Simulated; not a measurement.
Total density of states per atom from the unnamed program at the r²SCAN+D4 level (PAW), in 0.25 eV bins, energy from the Fermi level:

(E (eV), states/eV/atom): (-7.85, 0.14); (-7.60, 0.15); (-7.35, 0.16); (-7.10, 0.17); (-6.85, 0.56); (-6.60, 0.91); (-6.35, 1.12); (-6.10, 1.08); (-5.85, 0.72); (-5.60, 0.60); (-5.35, 0.52); (-5.10, 0.49); (-4.85, 0.57); (-4.60, 0.33); (-4.35, 0.47); (-4.10, 1.38); (-3.85, 2.17); (-3.60, 2.52); (-3.35, 1.73); (-3.10, 1.25); (-2.85, 1.26); (-2.60, 1.09); (-2.35, 1.51); (-2.10, 1.61); (-1.85, 1.50); (-1.60, 1.69); (-1.35, 1.81); (-1.10, 2.09); (-0.85, 2.56); (-0.60, 4.65); (-0.35, 1.73); (-0.10, 1.46); (0.15, 1.25); (0.40, 0.87); (0.65, 0.35); (0.90, 0.34); (1.15, 0.33); (1.40, 0.32); (1.65, 0.31); (1.90, 0.23); (2.15, 0.24); (2.40, 0.26); (2.65, 0.28); (2.90, 0.30); (3.15, 0.34); (3.40, 0.34); (3.65, 0.33); (3.90, 0.33); (4.15, 0.33); (4.40, 0.33); (4.65, 0.34)

### Question
Which of these materials gives this?
A. Mg, flat triangular-type layer
B. W, flat triangular-type layer
C. In, flat triangular-type layer
D. Pt, flat triangular-type layer

### Answer
D, Pt, flat triangular-type layer

Space group P6/mmm (flat triangular-type). The layer was typed in or built on a layer type; whether it exists free-standing was not checked. It is flat by the symmetry kept. The cell was relaxed with r²SCAN+D4 under the symmetry of its start; whether a distortion lowers the energy is not shown. The workflow began spin-polarised and lost its moments. The cell computed holds one atom, so no antiferromagnetic order was within reach. The pairwise dispersion correction was not fitted to metals. Scalar-relativistic: spin–orbit coupling is off unless named, which matters more the heavier the elements.

Potentials: the later of the program's two PAW sets.
